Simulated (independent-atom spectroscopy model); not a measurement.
Simulated: angle-resolved photoelectron peak ratio of a uniform film on a substrate, with effective attenuation lengths from TPP-2M inelastic mean free paths (nominal band gaps) corrected for elastic scattering by the single-scattering albedo, Dirac-Hartree-Slater cross sections, magic-angle geometry in the dipole approximation. Angles are from the surface normal. Film LiNbO₃ (4.55 g/cm³) on Si (2.33 g/cm³), photon energy 1486.7 eV, peaks O 1s (film) and Si 2s (substrate).

Attenuation lengths: 1.68 nm for the film peak in the film, 2.23 nm for the substrate peak in the film and 2.75 nm in the substrate.

Task: The model is R = R∞·[1 − exp(−d/(L_f cos θ))]/exp(−d/(L_s cos θ)), with L_f and L_s the lengths of the film and substrate peaks in the film, and R∞ = 2.076 the ratio of the two bulk signals. How thick is the film?

```
emission angle (°)  film/substrate ratio
                 0                  18.5
                10                  19.2
                20                  21.5
                30                  26.6
                40                  37.7
                45                  48.4
                50                  66.8
                55                   102
```

Result: d = 5.0 nm. At normal emission 1 − exp(−d/L_f) = 0.949 and exp(−d/L_s) = 0.107, which gives R ≈ 18.5.
